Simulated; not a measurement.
W₂ZrC₂O₂:
```
CELL_PARAMETERS angstrom
      3.00429     0.00000     0.00000
     -1.50214     2.60179     0.00000
      0.00000     0.00000    42.00000
ATOMIC_POSITIONS crystal
  O  0.66667 0.33333 0.40718
  W  0.33333 0.66667 0.43533
  C  0.66667 0.33333 0.46532
  Zr 0.00000 0.00000 0.50000
  C  0.33333 0.66667 0.53468
  W  0.66667 0.33333 0.56467
  O  0.33333 0.66667 0.59282
```
Free-standing layer in the xy plane with vacuum along z and no interaction between images.

Relaxed with r²SCAN+D4. Special points in fractions of this cell's reciprocal vectors: Γ (0.000, 0.000, 0.000); M (0.500, 0.000, 0.000); K (0.333, 0.333, 0.000).

### Question
List the band energies nearest the Fermi level at these points for r²SCAN+D4 (plane waves, PAW).

### Answer
In eV from the Fermi level; about four levels below and three above (degenerate sets whole), none deeper than 8.9 eV; points with the same levels are listed once.

| k | below | above |
|---|---|---|
| Γ | -3.39 -3.39 -2.10 -0.75 | 0.02 0.02 0.79 |
| M | -2.92 -2.48 -2.40 -1.26 | 0.70 2.20 2.70 |
| K | -3.68 -3.68 -1.30 -1.17 | 0.87 0.87 2.27 2.27 |

Space group P-3m1 (ordered double-metal MXene-type). The layer was typed in or built on a layer type; whether it exists free-standing was not checked. The r²SCAN+D4 relaxation kept the symmetry of its start; whether a distortion lowers the energy is not shown. No spin polarisation was allowed. No Hubbard U is applied. A small band overlap can be real or an error of a semilocal functional. The Fermi level of a semimetal is unsure by some 0.05 eV on such meshes. Spin–orbit coupling is left out wherever it is not named.

Potentials: the later of the program's two PAW sets.
